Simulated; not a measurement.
CF4 on a (110) slab of W (Im-3m (No. 229)), 3 planes, outer planes W (top) and W (bottom), 1 a cell of 28.2 Å², relaxed and still whole (its atoms last):

```yaml
crystal:
  lattice:
    - [5.47220, 0.00000, 0.00000]
    - [-1.82407, 5.15924, 0.00000]
    - [0.00000, 0.00000, 24.72113]
  atoms:
    - { symbol: W, position: [0.25000, 0.25000, 0.32361] }
    - { symbol: W, position: [0.25000, 0.75000, 0.32361] }
    - { symbol: W, position: [0.75000, 0.25000, 0.32361] }
    - { symbol: W, position: [0.75000, 0.75000, 0.32361] }
    - { symbol: W, position: [0.50000, 0.50003, 0.41194] }
    - { symbol: W, position: [0.49998, 0.00003, 0.41194] }
    - { symbol: W, position: [0.00000, 0.50005, 0.41193] }
    - { symbol: W, position: [0.99998, 0.00005, 0.41194] }
    - { symbol: W, position: [0.75001, 0.75002, 0.50020] }
    - { symbol: W, position: [0.74989, 0.24995, 0.50026] }
    - { symbol: W, position: [0.25009, 0.75019, 0.50020] }
    - { symbol: W, position: [0.24996, 0.25014, 0.50021] }
    - { symbol: F, position: [0.76755, 0.26537, 0.64386] }
    - { symbol: C, position: [0.97133, 0.44385, 0.66670] }
    - { symbol: F, position: [0.97924, 0.68028, 0.65105] }
    - { symbol: F, position: [0.94846, 0.42534, 0.72053] }
    - { symbol: F, position: [0.18967, 0.40413, 0.65157] }
```

All numbers below come from DFT PBE+D3(BJ), scalar-relativistic, plane waves, PAW. Cutoff 420 eV; k points 4×4×1 on the computed 17-atom cell (Γ-centred); Gaussian smearing, width 0.10 eV; no spin polarisation. A dipole correction removes the field between periodic images along c.

It binds with 0.20 eV a molecule against the clean slab and the free molecule (no zero-point or thermal terms); its shortest contact is F–W 3.55 Å. Take first-order desorption with no barrier to adsorption, no reaction on the face and an assumed prefactor of 10^13 s⁻¹.

Problem. How long does a molecule stay at 300 K?

Solution. τ = ν⁻¹·exp(E/k_BT) with k_BT = 0.0259 eV: E/k_BT = 7.7, so τ ≈ 2×10^-10 s. At about one hit a site a second (10⁻⁶ mbar) the coverage is near τ × 1 s⁻¹, so a layer needs more than atmospheric pressure.

Problem. Where does its peak lie in a desorption experiment heated at 2 K/s?

Solution. The peak obeys E/(k_B·T_p²) = (ν/β)·exp(−E/k_BT_p). Solving gives T_p ≈ 77 K (E/k_BT_p = 30.2). An error of 0.1 eV in E moves it by about 38 K, and larger molecules have larger prefactors, which lowers it.

Problem. Is this physisorption or chemisorption?

Solution. The tightest contact, F–W 3.55 Å, is 1.62 times the sum of covalent radii, and deformation and lateral interaction add up to -0.02 eV; about 0.01 e cross the plane between them. This is physisorption.

Spin polarisation was left out, and a magnetic state may lie lower.

Wall time of the runs, where recorded: PBE+D3(BJ) cell relaxation, 1.4 s; PBE+D3(BJ) single point (3 runs, 5 to 17 atoms), 7.3 to 42 s each; PBE+D3(BJ) relaxation (4 runs, 5 to 17 atoms), 12 s to 16 min each. They ran on 4 threads of various Arm Neoverse and Intel Xeon processors. Launch command of the longest: `dft run input.yaml --threads 4 --pin off --max-ram 10240MiB --backend cpu --events-out ev --progress --plain --runs-dir out`. Each time covers all that its run computed. The hosts were shared, so the times are rough. The program was a development build.
